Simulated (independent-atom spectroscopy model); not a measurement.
**X-ray reflectivity of V / ZnO / BN / GaAs / GaN**

Simulated: specular X-ray reflectivity by Parratt recursion with Névot-Croce roughness and Henke factors; no beam divergence or background; θ is the grazing angle of incidence, not 2θ. Photon energy 10000 eV; layers from the top.

```tsv
layer	density (g/cm³)	thickness (nm)	roughness of its top (nm)
V	5.63	21.8	0.4
ZnO	4.99	24.3	0.98
BN	1.79	28.2	0.26
GaAs	5	6.81	0.47
GaN	6.15	substrate	0.15
```

| θ (°) | log₁₀ R |
| --- | --- |
| 0.06 | -0.01 |
| 0.07 | -0.02 |
| 0.08 | -0.02 |
| 0.09 | -0.02 |
| 0.1 | -0.02 |
| 0.11 | -0.03 |
| 0.12 | -0.03 |
| 0.13 | -0.03 |
| 0.14 | -0.04 |
| 0.15 | -0.04 |
| 0.16 | -0.04 |
| 0.17 | -0.05 |
| 0.18 | -0.05 |
| 0.19 | -0.06 |
| 0.2 | -0.06 |
| 0.21 | -0.07 |
| 0.22 | -0.08 |
| 0.23 | -0.10 |
| 0.24 | -0.12 |
| 0.25 | -0.17 |
| 0.26 | -0.24 |
| 0.27 | -0.33 |
| 0.28 | -0.52 |
| 0.29 | -0.71 |
| 0.3 | -1.11 |
| 0.31 | -1.15 |
| 0.32 | -1.01 |
| 0.33 | -1.16 |
| 0.34 | -1.44 |
| 0.35 | -1.41 |
| 0.36 | -1.23 |
| 0.37 | -1.22 |
| 0.38 | -1.44 |
| 0.39 | -1.84 |
| 0.4 | -1.95 |
| 0.41 | -1.88 |
| 0.42 | -1.95 |
| 0.43 | -1.85 |
| 0.44 | -1.71 |
| 0.45 | -1.85 |
| 0.46 | -2.44 |
| 0.47 | -2.30 |
| 0.48 | -1.79 |
| 0.49 | -1.71 |
| 0.5 | -1.97 |
| 0.51 | -2.47 |
| 0.52 | -2.40 |
| 0.53 | -2.33 |
| 0.54 | -2.72 |
| 0.55 | -2.73 |
| 0.56 | -2.18 |
| 0.57 | -2.06 |
| 0.58 | -2.33 |
| 0.59 | -3.40 |
| 0.6 | -2.80 |
| 0.61 | -2.31 |
| 0.62 | -2.30 |
| 0.63 | -2.57 |
| 0.64 | -2.69 |
| 0.65 | -2.56 |

The reflectivity stays below one half from 0.27° on. Away from its ends the grid shows 9 minima deeper than 0.02 in log₁₀ R, and log₁₀ R is -2.6 at 0.65°.
